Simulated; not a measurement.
An input:

Input:
```yaml
crystal:
  lattice:
    - [0.0, 1.9375050405, 1.9375050405]
    - [1.9375050405, 0.0, 1.9375050405]
    - [1.9375050405, 1.9375050405, 0.0]
  atoms:
    - { symbol: Pd, position: [0.0, 0.0, 0.0] }
kpoints:
  mp_grid: { grid: [18, 18, 18] }
  band_path:
    path:
      - [[0.0, 0.0, 0.0], [0.5, 0.0, 0.5], [0.625, 0.25, 0.625]]  # Γ-X-U
      - [[0.375, 0.375, 0.75], [0.0, 0.0, 0.0], [0.5, 0.5, 0.5], [0.5, 0.25, 0.75], [0.5, 0.0, 0.5]]  # K-Γ-L-W-X
    npoints: 18
basis: { xc_grid: 2 }
hamiltonian:
  xc: pbesol
  pseudopotentials: { kind: paw }
scf:
  n_extra_bands: 8
  convergence: { dr2_threshold: 0.0000000001 }
  occupations: { method: gaussian, width: 0.1 }
checkpoint: { write: metal.run }
output:
  forces: true
  stress: true
  eigenvalues: true
  cutoff_correction: 700 eV
  dos:
    e_range: [-15.0, 12.0]
    de: 0.05
    nscf_kmesh: { grid: [28, 28, 28] }
    projected: { site_lists: { cell: [Pd] } }
```

Problem. How many symmetry operations and irreducible k-points will the run report?

Solution. 48 operations, 195 of 5832 k-points.

Problem. With a cutoff of 420 eV, how many plane waves at Γ?

Solution. 283.

It took very roughly 10 core-seconds on shared server cores.

Space group Fm-3m (fcc (Cu type)). The PBEsol relaxation kept the symmetry of its start. The run is not spin-polarised.

Potentials: the later of the program's two PAW sets.

The program is a plane-wave DFT code.
